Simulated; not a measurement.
## CmBrN (PbFCl-type structure)

Computed with an electronic-structure code (plane waves, PAW, 420 eV cutoff): PBE, scalar-relativistic, collinear spin, Γ-centred 8×8×4 mesh, 0.05 eV Gaussian smearing. The datasets are the program's generated set soft_2.

```
CELL_PARAMETERS angstrom
3.87166 0.00000 0.00000
0.00000 3.87166 0.00000
0.00000 0.00000 9.59645
ATOMIC_POSITIONS crystal
Cm 0.50000 0.00000 0.12327
Cm 0.00000 0.50000 0.87673
N 0.00000 0.00000 0.00000
N 0.50000 0.50000 0.00000
Br 0.50000 0.00000 0.69695
Br 0.00000 0.50000 0.30305
```

The structure was built from a prototype; whether the compound forms in it isn't claimed.

Magnetic state: ferromagnetic, site spin moments Cm 5.82; N -0.44 μB.

Cell and atoms are those of this level's equilibrium.

The cell has space group P4/nmm (read at 0.01 Å). In it the stress is -0.01, -0.01, -0.02, 0.00, 0.00, 0.00 GPa and the largest force component 0.004 eV/Å. Each change below starts from this cell, without further relaxation. Stress is in GPa, positive in compression, in the order xx, yy, zz, yz, xz, xy; energies are counted from the cell above and are free energies with the smearing's entropy, which match forces and stress in a metal.

Task: One atom was moved along a Cartesian axis, and these forces appeared. Which atom, and about how far?
| atom | Fx (eV/Å) | Fy | Fz |
| --- | --- | --- | --- |
| Cm1 | 0.000 | 0.290 | 0.054 |
| Cm2 | 0.000 | 0.166 | -0.007 |
| N3 | 0.000 | 0.268 | 0.000 |
| N4 | 0.000 | -0.781 | -0.045 |
| Br5 | 0.000 | 0.026 | -0.002 |
| Br6 | 0.000 | 0.032 | 0.000 |

Result: Atom 4 (N) is moved by 0.08 Å along y; the energy changes by 31.2 meV per cell.

Task: What happens when atom 2 (Cm) is moved by 0.02 Å along z?

Result: The energy changes by 2.4 meV per cell, and the force on it along the shift is -0.241 eV/Å (−F/u = 12.04 eV/Å²). Stress: 0.24, 0.24, 0.23, 0.00, 0.00, 0.00.
```tsv
atom	Fx (eV/Å)	Fy	Fz
Cm1	0.000	0.000	0.069
Cm2	0.000	0.000	-0.241
N3	0.000	0.000	0.069
N4	0.000	0.000	0.069
Br5	0.000	0.000	0.041
Br6	0.000	0.000	-0.007
```
In a harmonic crystal the energy would rise by −½F·u = ½ × 12.04 × 0.02² eV = 2.4 meV, which matches.

Task: A single strain component, atoms carried along, gave the stress 0.01, 0.04, 0.01, -0.77, 0.00, 0.00. Which component, and about how large?

Result: An engineering strain of 2 % in yz; the energy changes by 6.9 meV per cell.

Task: What stress follows from an engineering strain of 1 % in zz, atoms carried along?

Result: -0.44, -0.44, -0.80, 0.00, 0.00, 0.00 GPa; the energy changes by 3.7 meV per cell.
| atom | Fx (eV/Å) | Fy | Fz |
| --- | --- | --- | --- |
| Cm1 | 0.000 | 0.000 | -0.115 |
| Cm2 | 0.000 | 0.000 | 0.115 |
| N3 | 0.000 | 0.000 | 0.000 |
| N4 | 0.000 | 0.000 | 0.000 |
| Br5 | 0.000 | 0.000 | 0.073 |
| Br6 | 0.000 | 0.000 | -0.073 |
The change of the stress over the strain gives a clamped-atom stiffness of about 78 GPa for this component, a secant value that lies under the elastic constant in tension and over it in compression, by several per cent for each per cent of strain.
In a harmonic crystal the energy would rise by V(½Cε² − σ₀ε), with σ₀ the stress of the unstrained cell, = 3.7 meV, which matches.

Task: All atoms and the cell are disturbed at random:
```
CELL_PARAMETERS angstrom
3.90415 -0.02666 0.05337
-0.02666 3.90433 0.03886
0.13229 0.09633 9.59555
ATOMIC_POSITIONS crystal
Cm 0.50510 0.00442 0.12374
Cm 0.00520 0.49481 0.87580
N 0.99373 0.99571 0.99647
N 0.50668 0.48968 0.00252
Br 0.49233 0.00444 0.69715
Br 0.99697 0.51094 0.30432
```
Give the energy change, the stress and the forces.

Result: 74.3 meV per cell; stress -1.55, -1.12, -0.73, -1.22, -1.11, 0.51 GPa.
```tsv
atom	Fx (eV/Å)	Fy	Fz
Cm1	-0.333	-0.498	-0.153
Cm2	0.159	0.190	0.215
N3	0.393	-0.017	0.194
N4	-0.249	0.393	-0.182
Br5	0.081	0.017	-0.008
Br6	-0.052	-0.085	-0.066
```

Without a U the 5f levels of Cm lie too near the Fermi level, so their share of the states there, and what hangs on it, is overstated. For elements this heavy, spin–orbit coupling would shift levels and gaps; it isn't included here. Site moments are of spin, integrated over atomic spheres. The structure is layered, and this functional has no dispersion term, so the layers' spacing is poorly fixed, often too long, and so is what hangs on it.

The open shells may stand above their lowest state.

Run times: 6 timed runs behind this (inputs of 6 atoms) took 22 s to 2.7 min of wall time each (median 47 s), on 4 threads of Arm Neoverse V1. Launch command: `dft run input.yaml --threads 4 --pin off --max-ram 6144MiB --backend cpu --events-out ev --progress --plain --runs-dir out`. The hosts were shared, so the times are rough. The program was a development build.
